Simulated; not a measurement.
# Structure relaxation, Ti₃AlC

The start is a relaxed Ti3AlC cell, doubled along one cell vector, shaken by Gaussian noise of σ = 0.08 Å a coordinate. A full variable-cell relaxation at zero pressure is run with PBEsol (plane waves to 420 eV, PAW, scalar-relativistic). The first steps use a coarse 3×6×6 k-mesh.

Starting cell:
```
Ti3AlC
1.0
    8.28135     0.00000     0.00000
    0.00000     4.14068     0.00000
    0.00000     0.00000     4.14068
Ti C Al
6 2 2
Direct
  0.01212   0.99616   0.48244
  0.50505   0.02939   0.51360
  0.24492   0.00113   0.01486
  0.74895   0.97892   0.98677
  0.99773   0.50509   0.98052
  0.49894   0.47088   0.96596
  0.99769   0.97161   0.95859
  0.50826   0.00180   0.00079
  0.23152   0.51868   0.50040
  0.73943   0.50475   0.51562
```

How large is the pressure on the unrelaxed cell, and of which sign?

+3 GPa (positive: the cell is compressed).

How much energy is released per atom?

0.12 eV/atom.

Does it find its way back to the structure it was made from?

It relaxes back to the parent, Pm-3m (No. 221).

How do the shortest distances between atoms change?

The closest pairs of elements (up to four, under 3.6 Å), start → end: C–Ti 1.93 → 2.07 Å; Ti–Ti 2.62 → 2.93 Å; Al–Ti 2.69 → 2.93 Å; Al–C 3.30 → 3.59 Å.

What band gap does the relaxed structure have at this level?

Zero (metallic).

Relaxed structure:

Space group Pm-3m (No. 221); a = b = c = 4.141 Å, α = β = γ = 90.00°

```csv
atom,site,symmetry,x,y,z
Ti,3d,4/mm.m,0.0000,0.0000,0.5000
C,1a,m-3m,0.0000,0.0000,0.0000
Al,1b,m-3m,0.5000,0.5000,0.5000
```

Final values are on a 11×11×11 k-mesh of the relaxed cell. No spin polarisation in the result. The relaxed primitive cell holds an odd number of electrons. A magnetic state may lie lower.

The first start was generated by placing the elements on the sites of a structure type. Materials Project lists a structure of Ti3AlC in the same space group, Pm-3m (No. 221); the sites were not compared with it, nor with measured phases.
